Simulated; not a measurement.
## MnRh: reading a single point

```
Rh Mn
1.0
     2.99619    0.00000    0.00000
     0.00000    2.99619    0.00000
     0.00000    0.00000    2.99619
Rh Mn
1 1
Direct
  0.50000 0.50000 0.50000
  0.00000 0.00000 0.00000
```

The numbers come from plane-wave PAW DFT: r2SCAN, no spin polarisation, 500 eV, 11×11×11 Γ-centred k points, fermi-dirac occupations (width 0.1 eV). Nothing was relaxed.

**Formation energy.** 0.66 eV an atom against the elements' usual phases (free molecules for gases, crystals otherwise, with no correction for O₂ or N₂), so at this geometry it isn't bound against them. Relaxing would lower it.
**Forces.** The forces vanish by the symmetry of the sites.
**Stress.** The pressure is -17.0 GPa (compression positive), so with the atoms held at these fractions the cell would first shrink.
**At the Fermi level.** It is a metal, with about 5.8 states/eV a cell as the mean within 0.25 eV of the Fermi level, mostly Mn d (63 %) and Rh d (35 %).

Origin: a known structure type with other elements, at an estimated volume, so it need not be a known compound. Caveats: the stability of the state was not judged; no spin polarisation, so a magnetic state may lie lower; atoms or cell far from equilibrium.

Run time: the run behind this (2 atoms in its input) took 20 s of wall time on one thread (processor not recorded). The program was a development build.
